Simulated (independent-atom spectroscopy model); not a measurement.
X-ray reflectivity of TiSi₂ / InP / In / SrTiO₃

Model calculation of the specular X-ray reflectivity by Parratt recursion with Névot-Croce roughness and Henke factors; no beam divergence or background; θ is the grazing angle of incidence, not 2θ. Photon energy 8047.8 eV; layers from the top.

```
 layer  density (g/cm³)  thickness (nm)  roughness of its top (nm)
 TiSi₂              3.7            18.6                       0.35
   InP              4.5            2.42                       0.11
    In             6.92            10.1                       0.81
SrTiO₃             5.12       substrate                       0.77
```

(θ (°), log₁₀ R): (0.080, -0.01), (0.110, -0.02), (0.140, -0.03), (0.170, -0.03), (0.200, -0.05), (0.230, -0.06), (0.260, -0.10), (0.290, -0.26), (0.320, -1.61), (0.350, -0.60), (0.380, -0.79), (0.410, -1.69), (0.440, -2.14), (0.470, -1.59), (0.500, -1.71), (0.530, -2.08), (0.560, -2.33), (0.590, -2.55), (0.620, -3.03), (0.650, -2.81), (0.680, -2.44), (0.710, -2.40), (0.740, -2.69), (0.770, -3.43), (0.800, -3.44), (0.830, -2.99), (0.860, -2.96), (0.890, -3.17), (0.920, -3.41), (0.950, -3.44), (0.980, -3.48), (1.010, -3.66), (1.040, -3.70), (1.070, -3.51), (1.100, -3.45), (1.130, -3.63), (1.160, -4.09), (1.190, -4.24), (1.220, -3.85), (1.250, -3.71)

The reflectivity stays below one half from 0.32° on. Away from its ends the grid shows 6 minima deeper than 0.02 in log₁₀ R, and log₁₀ R is -3.7 at 1.25°.
